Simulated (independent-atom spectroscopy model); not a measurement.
# X-ray reflectivity of Ru / AlAs / MgO

Model calculation of the specular X-ray reflectivity by Parratt recursion with Névot-Croce roughness and Henke factors; no beam divergence or background; θ is the grazing angle of incidence, not 2θ. Photon energy 8047.8 eV; layers from the top.

```tsv
layer	density (g/cm³)	thickness (nm)	roughness of its top (nm)
Ru	10.55	12.8	0.87
AlAs	3.63	9.82	0.43
MgO	3.58	substrate	0.21
```

(θ (°), log₁₀ R): (0.090, -0.01), (0.130, -0.02), (0.170, -0.03), (0.210, -0.04), (0.250, -0.05), (0.290, -0.06), (0.330, -0.09), (0.370, -0.12), (0.410, -0.19), (0.450, -0.34), (0.490, -0.67), (0.530, -1.38), (0.570, -2.09), (0.610, -1.60), (0.650, -1.46), (0.690, -1.55), (0.730, -1.85), (0.770, -2.43), (0.810, -3.71), (0.850, -2.99), (0.890, -2.56), (0.930, -2.44), (0.970, -2.48), (1.010, -2.64), (1.050, -2.97), (1.090, -3.62), (1.130, -4.68), (1.170, -3.63), (1.210, -3.29), (1.250, -3.22), (1.290, -3.29), (1.330, -3.48), (1.370, -3.79), (1.410, -4.25), (1.450, -4.65), (1.490, -4.33), (1.530, -4.02), (1.570, -3.90), (1.610, -3.93), (1.650, -4.07), (1.690, -4.33), (1.730, -4.65), (1.770, -4.90), (1.810, -4.88), (1.850, -4.74), (1.890, -4.63), (1.930, -4.59), (1.970, -4.62), (2.010, -4.73), (2.050, -4.89), (2.090, -5.05), (2.130, -5.15), (2.170, -5.21), (2.210, -5.25), (2.250, -5.28), (2.290, -5.31), (2.330, -5.35), (2.370, -5.38), (2.410, -5.43), (2.450, -5.47)

The reflectivity stays below one half from 0.45° on. Away from its ends the grid shows 5 minima deeper than 0.02 in log₁₀ R, and log₁₀ R is -5.5 at 2.45°.
